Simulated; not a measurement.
**Question.** CoPtO2 in space group R-3m (No. 166; Pt on 3a, Co on 3b, O on 6c) is relaxed with r²SCAN (plane waves, PAW). What lattice parameters of the conventional cell result?

**Answer.** a = 2.821 Å, c = 17.803 Å.

**Question.** Give the free coordinates with the occupied sites.

**Answer.** In one choice of origin and axes:

```
atom  site  symmetry       x       y       z
----  ----  --------  ------  ------  ------
Pt      3a       -3m  0.0000  0.0000  0.0000
Co      3b       -3m  0.0000  0.0000  0.5000
O       6c        3m  0.0000  0.0000  0.1123
```

**Question.** Is it a metal or does it have a gap at this level?

**Answer.** No gap at this level.

Symmetry was held in the r²SCAN relaxation. The workflow began spin-polarised and lost its moments. No Hubbard U is applied. The compound may be a true metal, but semilocal functionals without U, or a wrong spin order, can also close a gap. Spin–orbit coupling is left out wherever it is not named.

Potentials: the later of the program's two PAW sets.
